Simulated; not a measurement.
A scan (energy against volume; even scaling of the relaxed cell, symmetry kept) gave these values. These are PBEsol (plane waves to 420 eV, PAW, scalar-relativistic) values and carry that method's errors.

| Item | Value |
|---|---|
| Bulk modulus at fixed cell shape B₀ (third-order Birch-Murnaghan fit) | 52.2 GPa |
| Pressure derivative B₀′ (fit) | 5.1 |
| Equilibrium volume of the fit | 9.14 Å³/atom |

Of these crystals, all scanned alike, which one is it?
A) B₂O₃ (space group P3_121)
B) HgS (cinnabar type, space group P3_221)
C) NiSi (MnP type, space group Pnma)
D) VO₂ (rutile)

A, B₂O₃ (space group P3_121). The others have, for the bulk modulus at fixed cell shape: HgS 23.0 GPa, NiSi 185 GPa, VO2 246 GPa

All were relaxed with their symmetry unable to fall. NiSi is run without spin polarisation. Relaxed VO2 ends ferromagnetic. Spin-orbit coupling is left out. The relaxation of VO2 began in P2_1/c and ended in this group. This is a high-temperature form of VO2. VO2 is run spin-polarised and with no Hubbard U. The magnetic order is the one the run started from; other orders were not tried. (This holds for the magnetic or f-shell members.) With the shape held, the modulus is that of even scaling; a crystal free to change shape is softer.

(Under strain, the slope of the energy per volume gives the stress and its curvature an elastic modulus.)
